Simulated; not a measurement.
An input:

Input:
```yaml
crystal:
  lattice:
    - [2.7301588521, 0.0, 0.0]
    - [0.0, 2.7301588521, 0.0]
    - [0.0, 0.0, 3.7298845268]
  atoms:
    - { symbol: Fe, position: [0.5, 0.5, 0.5], spin: 3.25 }
    - { symbol: Pt, position: [0.0, 0.0, 0.0], spin: 0.43 }
kpoints:
  mp_grid: { grid: [15, 15, 11] }
  band_path:
    path:
      - [[0.0, 0.0, 0.0], [0.0, 0.5, 0.0], [0.5, 0.5, 0.0], [0.0, 0.0, 0.0], [0.0, 0.0, 0.5], [0.0, 0.5, 0.5], [0.5, 0.5, 0.5], [0.0, 0.0, 0.5]]  # Γ-X-M-Γ-Z-R-A-Z
      - [[0.0, 0.5, 0.0], [0.0, 0.5, 0.5]]  # X-R
      - [[0.5, 0.5, 0.0], [0.5, 0.5, 0.5]]  # M-A
    npoints: 12
hamiltonian:
  xc: r2scan
  pseudopotentials: { kind: paw }
magnetization: { spin_polarized: true }
scf:
  n_extra_bands: 10
  convergence: { dr2_threshold: 0.0000000001 }
  occupations: { method: gaussian, width: 0.1 }
checkpoint: { write: metal.run }
output:
  forces: true
  stress: true
  eigenvalues: true
  cutoff_correction: 700 eV
  dos:
    e_range: [-15.0, 12.0]
    de: 0.05
    nscf_kmesh: { grid: [23, 23, 17] }
    projected: { site_lists: { cell: [Fe, Pt] } }
```

Q: How many symmetry operations and irreducible k-points will the run report?

A: 16 operations, 216 of 2475 k-points.

Q: With a cutoff of 500 eV, how many plane waves at Γ?

A: 681.

It took about 110 core-seconds (a rough figure) on shared server cores.

Space group P4/mmm (L1₀ or tetragonal B2). Symmetry was held in the r²SCAN relaxation. The final state is ferromagnetic, chosen from 5 collinear starts compared on coarse meshes (ties went to the first, and starts can fall back to one state), not a proven ground state. Textbook magnetic order: ferromagnetic. Other orbital occupations within this spin state were not tried. Scalar-relativistic: spin–orbit coupling is off unless named, which matters more the heavier the elements.

Potentials: the later of the program's two PAW sets.

The program is a plane-wave DFT code.
